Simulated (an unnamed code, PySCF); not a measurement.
**What different calculations give for F2Sn (SMILES [F][Sn][F])**

**Molecular properties.** Dipole moment: 3.66 D (PBE/def2-TZVPD, PySCF) [1]. Dipole moment: 3.85 D (PBE0/def2-TZVPD, PySCF) [1]. Dipole moment: 3.63 D (r2SCAN/def2-TZVPD, PySCF) [2]. Highest occupied level: -7.60 eV (PBE/def2-TZVPD, PySCF) [1]. Highest occupied level: -8.83 eV (PBE0/def2-TZVPD, PySCF) [1]. Highest occupied level: -7.88 eV (r2SCAN/def2-TZVPD, PySCF) [2]. Mean static polarisability: 39.7 bohr³ (PBE/def2-TZVPD, PySCF) [1]. Mean static polarisability: 37.9 bohr³ (PBE0/def2-TZVPD, PySCF) [1]. Mean static polarisability: 38.1 bohr³ (r2SCAN/def2-TZVPD, PySCF) [2]. Orbital gap: 4.02 eV (PBE/def2-TZVPD, PySCF) [1]. Orbital gap: 5.94 eV (PBE0/def2-TZVPD, PySCF) [1]. Orbital gap: 4.43 eV (r2SCAN/def2-TZVPD, PySCF) [2]. Atomisation energy: 245.3 kcal/mol (CCSD(T)/CBS(def2-TZVPP,def2-QZVPP) + [CCSDT(Q) - CCSD(T)]/def2-TZVPP + [CCSDTQ - CCSDT(Q)]/def2-SVP, the unnamed code) [3]. Atomisation energy De: 244.4 kcal/mol (CCSD(T)/CBS(def2-TZVPPD,def2-QZVPPD), the unnamed code) [4]. Vertical ionisation energy (to the doublet): 11.23 eV (RI-MP2/CBS(def2-TZVPPD,def2-QZVPPD)+[CCSD(T)-MP2]/def2-TZVPPD, the unnamed code) [4].

[1] gas phase, geometry B3LYP-D3(BJ)/def2-TZVP. [2] gas phase, geometry TPSSh-D3(BJ)/def2-TZVP. [3] electronic, to ground-state atoms. No spin-orbit coupling. [4] geometry B3LYP-D3(BJ)/def2-TZVP (unnamed code). Frozen core, no spin-orbit coupling.

Read each number with its level of theory.
